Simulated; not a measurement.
CaC8: computed properties

Theory: DFT PBE+D3(BJ), scalar-relativistic, plane waves, PAW.

Plane waves to 420 eV, a k mesh through Γ of 9×9×10 on the computed 9-atom cell and Gaussian smearing (0.10 eV); no spin polarisation.

The structure is relaxed at this level of theory with its symmetry kept, and needn't be the ground state of this composition.

```cif
data_structure
_symmetry_space_group_name_H-M 'P 1'
_symmetry_Int_Tables_number 1
_cell_length_a 4.9987
_cell_length_b 4.9987
_cell_length_c 4.3680
_cell_angle_alpha 90.000
_cell_angle_beta 90.000
_cell_angle_gamma 120.000
_cell_volume 94.52
loop_
_atom_site_label
_atom_site_type_symbol
_atom_site_fract_x
_atom_site_fract_y
_atom_site_fract_z
_atom_site_occupancy
Ca1 Ca 0.00000 0.00000 0.50000 1
C1 C 0.33551 0.16776 0.00000 1
C2 C 0.33333 0.66667 0.00000 1
C3 C 0.83224 0.16776 0.00000 1
C4 C 0.83224 0.66449 0.00000 1
C5 C 0.16776 0.33551 0.00000 1
C6 C 0.16776 0.83224 0.00000 1
C7 C 0.66667 0.33333 0.00000 1
C8 C 0.66449 0.83224 0.00000 1
```

| Property | Result |
| --- | --- |
| Space group | P6/mmm (No. 191) |
| Volume per atom | 10.50 Å³ |
| Kohn–Sham band gap | none (metal) |
| Density of states at the Fermi level | 2.1 states/eV per cell |
| Orbital (Löwdin) character within 0.5 eV of the Fermi level | C 2p 74 %, Ca 4s 9 %, unprojected 17 % |

The cell was found from a structure generator's guess, not taken from experiment. Löwdin shares on free-atom orbitals overweight diffuse shells.

Wall-clock times with 9 atoms in the input, where recorded: PBE+D3(BJ) cell relaxation, 75 s; PBE+D3(BJ) single point, 2.2 min. They ran on one thread of Arm Neoverse V1. Launch command: `dft run input.yaml --threads 1 --pin off --max-ram 2048MiB --backend cpu --events-out ev --progress --plain --runs-dir out`. This isn't a like-for-like benchmark. The hosts were shared, so the times are rough. The program was a development build.
